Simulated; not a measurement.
LaTe (rock salt, Fm-3m), the unnamed program at the PBE level (PAW), all energies at zero smearing, with the estimated change up to a 700 eV cutoff added, with one set of potentials and settings (totals compare only within such a set). Cell of 2 atoms (1 La, 1 Te): -13233.233 eV.

| element | reference phase | E (eV/atom) |
|---|---|---|
| La | P6_3/mmc, 4 atoms in the cell | -6250.0953 |
| Te | P3_221, 3 atoms in the cell | -6979.9590 |

Formation energy per atom, worked out: (-13233.233 − 1×(-6250.0953) − 1×(-6979.9590))/2 = -1.589 eV/atom (-153 kJ per mol of atoms), at 0 K, without zero-point energy or fitted corrections.

The first step of the workflow began from a Materials Project structure, measured or hypothetical; the Crystallography Open Database files this formula in space group No. 225, but the cells were not matched. Its standing as an ambient phase is unchecked. The PBE relaxation kept the symmetry of its start; whether a distortion lowers the energy is not shown. The references are the lowest solids computed at this level, not always the standard phases. Spin–orbit coupling is left out wherever it is not named.

Potentials: the later of the program's two PAW sets.
